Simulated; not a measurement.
VN in space group P-43m (No. 215; V on 4e, N on 4e) at seven volumes, PBEsol in a plane-wave PAW code, shape and atoms relaxed at each. One row is withheld.

```json
[
 {"V (Å³/atom)": "7.682", "P (GPa)": "38.99"},
 {"V (Å³/atom)": "7.935", "P (GPa)": "23.81"},
 {"V (Å³/atom)": "8.188", "P (GPa)": "10.92"},
 {"V (Å³/atom)": "8.442", "P (GPa)": "0.00"},
 {"V (Å³/atom)": "8.695", "P (GPa)": "-9.22"},
 {"V (Å³/atom)": "8.948", "P (GPa)": "-16.95"},
 {"V (Å³/atom)": "9.201", "P (GPa)": "?"}
]
```

Task: Fit the shown pressures and predict the withheld one.

Result: P = (3/2)B₀(x^(7/2) − x^(5/2))[1 + (3/4)(B′ − 4)(x − 1)] with x = (V₀/V)^(2/3). Least squares on the six rows gives V₀ = 8.442 Å³/atom, B₀ = 333 GPa, B′ = 4.56. At V = 9.201, x = 0.9442 and P = -23.57 GPa. The run itself gave -23.28 GPa.

The start of the workflow was typed in or built on a structure type; neither database checked (COD, Materials Project) lists it. It is not the phase usual at ambient conditions (space group No. 225). The cell was relaxed with PBEsol under the symmetry of its start; of distortions, only those at the zone centre were tested. The workflow began spin-polarised and lost its moments.

Potentials: the earlier of the program's two PAW sets. The files were generated under PBE; for other functionals the program regenerates the frozen cores, and for LDA and PBEsol the local potential too.
